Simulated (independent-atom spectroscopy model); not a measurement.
Neutron scattering length density of HoIr₂

Material: HoIr₂, density 17.277 g/cm³ (from a cell in the Crystallography Open Database). Calculated from tabulated bound coherent scattering lengths (real part) and cross sections, with absorption scaled as 1/v; nuclear scattering only. The tabulated length and coherent cross section of Ho come from different measurements. The compound holds a resonant absorber, so the scattering length and the 1/v rule are uncertain.

Wavelength 2.36 Å.

- Scattering length density: 5.61 × 10⁻⁶ Å⁻²
- Absorption coefficient: 22.7 cm⁻¹
- Incoherent coefficient: 0.00682 cm⁻¹
- N × coherent cross section (no crystal structure): 0.687 cm⁻¹
- 1/e length, absorption and incoherent: 0.440 mm
- X-ray scattering length density at Cu Kα (rₑNΣf₁, Henke): 105 × 10⁻⁶ Å⁻²
